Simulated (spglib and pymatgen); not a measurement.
# B6P: one structure

A powder of B₆P is trigonal.

Simulated powder pattern, Cu Kα, λ = 1.54184 Å (kinematic, ideal powder, no thermal factors, no anomalous dispersion; the 18 strongest lines at most, above 1 %, up to 2θ = 90°):

```
2θ (°)  I/Imax (%)
------  ----------
18.71          9.2
22.55           12
22.83           71
29.89           53
34.94           71
35.49          100
41.99           23
47.06           31
55.87           26
56.37          8.5
61.49           43
62.09           21
65.47           19
66.02           11
66.95          9.3
67.06           12
72.83           15
77.80           12
```

Question: Index the lines and give the lattice centring and cell parameters.

Answer: Centring R, a = 5.979 Å, b = 5.979 Å, c = 11.828 Å, α = 90.00°, β = 90.00°, γ = 120.00°. Lines: 18.71° (1 0 -1 1), 22.55° (0003), 22.83° (0 1 -1 2), 29.89° (1 1 -2 0), 34.94° (1 0 -1 4), 35.49° (0 2 -2 1), 41.99° (0 1 -1 5), 47.06° (2 1 -3 1), 55.87° (1 1 -2 6), 56.37° (2 1 -3 4), 61.49° (1 2 -3 5), 62.09° (2 2 -4 0), 65.47° (1 3 -4 1), 66.02° (0 2 -2 7), 66.95° (2 2 -4 3), 67.06° (3 1 -4 2), 72.83° (3 0 -3 6)+(0 3 -3 6), 77.80° (3 1 -4 5). The structure behind the pattern has space group R-3m, hexagonal axes (No. 166); the lines alone need not fix it.

The structure is the DFT-relaxed one (GGA, GGA+U or r2SCAN) of Materials Project entry mp-28395. Analysis: spglib and pymatgen, 0.01 Å.
